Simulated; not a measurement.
# Property card for two-dimensional Cr2F2N

Cr2F2N:
```
CELL_PARAMETERS angstrom
      3.02001     0.00000     0.00000
      0.00000     5.30608     0.00000
      0.00000     0.00000    35.00000
ATOMIC_POSITIONS crystal
  F  0.00000 0.33887 0.43562
  Cr 0.50000 0.17379 0.46887
  N  0.00000 0.00000 0.50000
  Cr 0.50000 0.82621 0.53113
  F  0.00000 0.66113 0.56438
  F  0.50000 0.83887 0.43562
  Cr 0.00000 0.67379 0.46887
  N  0.50000 0.50000 0.50000
  Cr 0.00000 0.32621 0.53113
  F  0.50000 0.16113 0.56438
```
The run is spin-polarised; directions of the spins, atom by atom: 0 ↑ 0 ↑ 0 0 ↓ 0 ↓ 0.
The layer is periodic in x and y and isolated along z.

Method: PBE in a plane-wave PAW code. Lattice and atoms are relaxed at this level; other levels are named.

**Structure**

```yaml
In-plane lattice: a = 3.020 Å, b = 5.306 Å
distance_between_the_outermost_nuclei: 4.51 Å
```

**Electronic structure**

```yaml
electronic_character: metallic
work_function: 5.02 eV
```

**Magnetism**

```yaml
magnetic_order: antiferromagnetic
net_moment: 0.00 μB per atom
```

Space group C2/m (M2XT2 MXene type, with F at the fcc sites, above the Cr of the far side; the relaxation started from the hcp sites, above N). The layer was typed in or built on a layer type; whether it exists free-standing was not checked. Symmetry was held in the PBE relaxation, as lowered by the spin order; whether a distortion lowers the energy is not shown. The final state is antiferromagnetic, chosen from 4 collinear starts compared on coarse meshes in the unrelaxed cell with F at the hcp sites (ties went to the first, and starts can fall back to one state), not a proven ground state. The program gave a warning on the electronic state, which may not be the lowest. No Hubbard U is applied. The compound may be a true metal, but semilocal functionals without U, or a wrong spin order, can also close a gap.

Potentials: the later of the program's two PAW sets.
